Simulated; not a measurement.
ScOF:
Space group P2₁/c (No. 14); a = 5.154 Å, b = 5.125 Å, c = 5.213 Å, α = 90.00°, β = 99.99°, γ = 90.00°

| atom | site | symmetry | x | y | z |
|---|---|---|---|---|---|
| Sc | 4e | 1 | 0.6917 | 0.4720 | 0.2880 |
| O | 4e | 1 | 0.4563 | 0.2462 | 0.4881 |
| F | 4e | 1 | 0.0573 | 0.6727 | 0.3410 |

Relaxed at zero pressure with DFT-PBEsol with PAW potentials.

Q: The volume is raised by 3 % and shape and atoms relax at that volume. What pressure results, and how do the axes share the change?

A: -4.2 GPa; a 1.3 %, b 0.8 %, c 0.9 %; the energy rises by 5 meV/atom.

Q: The gap sampled on the k-mesh is 4.55 eV before. And after?

A: 4.51 eV.

Q: Give the new structure.

A: 
Space group P2₁/c (No. 14); a = 5.2199 Å, b = 5.1679 Å, c = 5.2629 Å, α = 90.00°, β = 100.33°, γ = 90.00°

| atom | site | symmetry | x | y | z |
|---|---|---|---|---|---|
| Sc | 4e | 1 | 0.6910 | 0.4734 | 0.2892 |
| O | 4e | 1 | 0.4591 | 0.2465 | 0.4883 |
| F | 4e | 1 | 0.0556 | 0.6736 | 0.3435 |

The phase is kept; no other phase was compared at this pressure.

Space group P2_1/c. The workflow started from a Materials Project entry (that database holds measured and hypothetical structures alike); the Crystallography Open Database copy checked does not list it. Whether it is the stable phase at ambient conditions was not checked. The cell was relaxed with PBEsol under the symmetry of its start; of distortions, only those at the zone centre were tested. No spin polarisation was allowed.

Potentials: the later of the program's two PAW sets.
